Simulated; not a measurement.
An input:

Input:
```yaml
crystal:
  lattice:
    - [-3.2798938565, 3.2798938565, 2.5840848994]
    - [3.2798938565, -3.2798938565, 2.5840848994]
    - [3.2798938565, 3.2798938565, -2.5840848994]
  atoms:
    - { symbol: Hf, position: [0.8434563039, 0.6565436961, 0.5] }
    - { symbol: Hf, position: [0.1565436961, 0.3434563039, 0.5] }
    - { symbol: Hf, position: [0.6565436961, 0.1565436961, 0.8130873921] }
    - { symbol: Hf, position: [0.3434563039, 0.8434563039, 0.1869126079] }
    - { symbol: Si, position: [0.75, 0.75, 0.0] }
    - { symbol: Si, position: [0.25, 0.25, 0.0] }
kpoints:
  mp_grid: { grid: [10, 10, 10] }
hamiltonian:
  xc: r2scan
  pseudopotentials: { kind: paw }
scf:
  occupations: { method: gaussian, width: 0.05 }
relax:
  f_tol: 0.01
  max_steps: 60
  cell: { stress_tol: 0.015 }
output: { eigenvalues: true }
```

Task: How many symmetry operations and irreducible k-points will the run report?

Result: 16 operations, 102 of 1000 k-points.

Task: With a cutoff of 500 eV, how many plane waves at Γ?

Result: 2829.

It took about 5 core-minutes (a rough figure) on shared server cores.

Space group I4/mcm. The first step of the workflow began from a Materials Project structure, measured or hypothetical; the Crystallography Open Database copy checked does not list it. Whether it is the stable phase at ambient conditions was not checked. The r²SCAN relaxation kept the symmetry of its start; its stability against distortions is not shown here. The run is not spin-polarised. Scalar-relativistic: spin–orbit coupling is off unless named, which matters more the heavier the elements.

Potentials: the later of the program's two PAW sets.

The program is a plane-wave DFT code.
